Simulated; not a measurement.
**CdCo$_{3}$N as a strained film**

Level of theory: DFT PBEsol, scalar-relativistic, plane waves, PAW. Settings: 420 eV cutoff, 10×10×10 k-mesh, Gaussian smearing of 0.10 eV, collinear spin.

Starting point, cell and atoms relaxed:

```
CELL_PARAMETERS angstrom
3.78379 0.00000 0.00000
0.00000 3.78379 0.00000
0.00000 0.00000 3.78379
ATOMIC_POSITIONS crystal
Cd 0.00000 0.00000 0.00000
Co 0.00000 0.50000 0.50000
Co 0.50000 0.00000 0.50000
Co 0.50000 0.50000 0.00000
N 0.50000 0.50000 0.50000
```

The a-b plane is strained alike in both directions, as on a substrate, while c and the atoms relax within the symmetry that the strain leaves. Stress is positive in compression; energies are free energies at the smearing used, per atom. In a metal the modulus and the response of c depend on the k mesh and the smearing, and in simple metals such as Al they can be off by tens of per cent.

```csv
strain (%),c (Å),σ in plane (GPa),ΔE (meV/atom)
-3.0,3.8773,13.64,26.88
-1.5,3.8280,6.60,6.56
+0.0,3.7838,0.00,0.00
+1.5,3.7428,-5.72,5.97
+3.0,3.7038,-10.49,22.70
+4.5,3.6660,-14.41,48.36
```

Problem. Get the biaxial modulus twice, from the stresses and from the energies of the innermost pair.

Solution. From stress: M = −Δσ/Δε = (6.60 − (-5.72)) / 0.030 = 411 GPa. Two in-plane directions each store σε/2, so the energy density is Mε²: M = (mean ΔE)/(V ε²) = 6.27 meV / (10.835 Å³ × 0.015²) × 0.16022 GPa Å³/meV = 412 GPa. The two agree.

Problem. How well does Mε², with M from the stresses, predict the outermost points?

Solution. 25.0 meV predicted against 26.9 computed at -3.0 %; 56.2 meV predicted against 48.4 computed at +4.5 %. Compression costs more than stretching, the usual sign of bonds that stiffen as they shorten.

Problem. How does c respond, and up to what thickness can a film with 1 % or 2 % misfit stay coherent on a thick substrate?

Solution. c answers with ε_c = −0.75 ε. In an isotropic solid that ratio is 2ν/(1 − ν), so ν = r/(2 + r) = 0.27. A film of thickness h stores Mε²h per area, 41.1 mJ/m² per nm at 1 %. The Matthews–Blakeslee balance for pure edge misfit dislocations, h = b/(8πf(1 + ν)) × (ln(h/b) + 1), with b taken as the in-plane vector a = 3.78 Å, solved by iteration, gives 4.0 nm at f = 1 % and 1.3 nm at 2 %. This is an isotropic estimate in which the moduli cancel; the real Burgers vector, glide system, anisotropy and slow kinetics can shift it by a factor of a few, mostly upward.

Cost: 6 runs of about 31 core-minutes in all, on Arm Neoverse V1 (shared hosts).